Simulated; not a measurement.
K2PdBr4:
```
CELL_PARAMETERS angstrom
      7.34303     0.00000     0.00000
      0.00000     7.34303     0.00000
      0.00000     0.00000     4.29339
ATOMIC_POSITIONS crystal
  K  0.00000 0.50000 0.50000
  K  0.50000 0.00000 0.50000
  Pd 0.00000 0.00000 0.00000
  Br 0.76578 0.76578 0.00000
  Br 0.23422 0.23422 0.00000
  Br 0.23422 0.76578 0.00000
  Br 0.76578 0.23422 0.00000
```

x, y and z are the axes in which the lattice vectors are written.

**Question.** Give the high-frequency dielectric tensor and the Born effective charge tensors of the independent atoms from DFPT, PBEsol in a plane-wave PAW code.

**Answer.** 
ε∞:
```
3.47  0.00  0.00
0.00  3.47  0.00
0.00  0.00  2.63
```
Z* of atom 1 (K), rows: field, columns: displacement, in e:
```
0.62  0.00  0.00
0.00  1.64  0.00
0.00  0.00  1.29
```
Z* of atom 3 (Pd), rows: field, columns: displacement, in e:
```
 0.72   0.00   0.00
 0.00   0.72   0.00
 0.00   0.00  -0.16
```
Z* of atom 4 (Br), rows: field, columns: displacement, in e:
```
-0.74  -0.35   0.00
-0.35  -0.74   0.00
 0.00   0.00  -0.61
```

Static charges for comparison (Bader): K1 +0.83, Pd3 +0.34, Br4 -0.50 e. Born charges measure polarisation by displacement and can exceed these by far.

Space group P4/mmm. The workflow started from a Materials Project entry (that database holds measured and hypothetical structures alike); the Crystallography Open Database files this formula in space group No. 123, but the cells were not matched. Whether it is the stable phase at ambient conditions was not checked. Symmetry was held in the PBEsol relaxation; its stability against distortions is not shown here. No spin polarisation was allowed. Spin–orbit coupling is left out wherever it is not named.

Potentials: the later of the program's two PAW sets.
